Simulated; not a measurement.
Task: Zr (bcc (W type), Im-3m) is relaxed with plane-wave PAW LDA. What lattice parameters of the conventional cell result?

Result: a = 3.481 Å.

This is a known high-temperature phase of the composition, computed here at zero pressure and temperature. Symmetry was held in the LDA relaxation; whether a distortion lowers the energy is not shown. No spin polarisation was allowed.

Potentials: the later of the program's two PAW sets.
